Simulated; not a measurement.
TePb (rock salt), relaxed with PBE (plane waves, PAW): a = b = c = 6.5687 Å, α = β = γ = 90.00°.

- gap (eV): 0.83
- ΔH_f (eV/atom): -0.41
- B₀ by P(V) fit (GPa): 38.5
- electron conductivity mass (mₑ): 0.14

Question: The same phase is relaxed and computed with r²SCAN in the same code. What are the cell and these values now?

Answer: a = 6.535 Å, b = 6.535 Å, c = 6.535 Å, α = 90.00°, β = 90.00°, γ = 90.00°.

gap (eV): 1.09
ΔH_f (eV/atom): -0.50
B₀ by P(V) fit (GPa): 42.1
electron conductivity mass (mₑ): 0.15

All cells were relaxed under the symmetry of their starts (and spin orders); stability against distortions was not tested throughout. Scalar-relativistic: spin–orbit coupling is off unless named, which matters more the heavier the elements.

Potentials: the later of the program's two PAW sets.

The program is a plane-wave DFT code.

Formation energies count from the lowest solids of the elements computed at the same level, not from gases.
